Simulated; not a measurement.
# YN (rock salt), frozen-phonon scan

Relaxed YN (rock salt):

```
YN
1.0
    0.00000     4.89567     4.89567
    2.44784     2.44784     4.89567
    2.44784     2.44784     0.00000
N Y
2 2
Direct
  0.00000   0.00000   0.00000
  0.50000   0.00000   0.00000
  0.00000   0.50000   0.50000
  0.50000   0.50000   0.50000
```

A phonon eigenvector at X = (0.5, 0.5, 0.0) is frozen into this cell: atom i moves by Q times the vector below, so Q is the largest atomic displacement, in Å. The cell is held. (q is in reciprocal vectors of the primitive cell; the cell shown is doubled to hold the pattern.)

| atom | x | y | z |
|---|---|---|---|
| N1 | 0.000 | 0.000 | 1.000 |
| N2 | 0.000 | 0.000 | -1.000 |
| Y3 | 0.000 | 0.000 | 0.094 |
| Y4 | 0.000 | 0.000 | -0.094 |

All values below come from r2SCAN (plane waves to 500 eV, PAW, scalar-relativistic). k mesh 12×12×12 (Γ-centred), Fermi-Dirac smearing 0.05 eV. The energy includes the smearing's −TS. Stress and pressure are positive under compression. YN is run without spin polarisation. YN was relaxed with its symmetry unable to fall. ΔE is measured from the undisplaced structure.

| Q (Å) | ΔE (meV/cell) | −dE/dQ from forces (eV/Å) | P (GPa) |
|---|---|---|---|
| -0.280 | 914 | 6.714 | 2.66 |
| -0.233 | 629 | 5.502 | 1.78 |
| -0.187 | 400 | 4.339 | 1.10 |
| -0.140 | 223 | 3.217 | 0.60 |
| -0.093 | 99 | 2.126 | 0.26 |
| -0.047 | 25 | 1.058 | 0.06 |
| 0.000 | 0 | 0.000 | 0.00 |
| 0.047 | 25 | -1.058 | 0.06 |
| 0.093 | 99 | -2.126 | 0.26 |
| 0.140 | 223 | -3.217 | 0.60 |
| 0.187 | 400 | -4.339 | 1.10 |
| 0.233 | 629 | -5.502 | 1.78 |
| 0.280 | 914 | -6.714 | 2.66 |

Derived quantities:

- Energy at Q = 0.280 Å: 914 meV/cell
- Space group of the distorted cell: P4/nmm (No. 129), lowered from Fm-3m
- Symmetry of the curve: even: the same for both signs
- Shape of the curve: a single well with its minimum at or next to zero displacement
- Harmonic wavenumber from the curvature (finite differences): 456 cm⁻¹
- Wavenumber by perturbation theory (DFPT, on another k mesh): 456 cm⁻¹

(A displaced cell: forces are minus the slopes of the energy, force constants its curvatures, and phonons follow from these.)
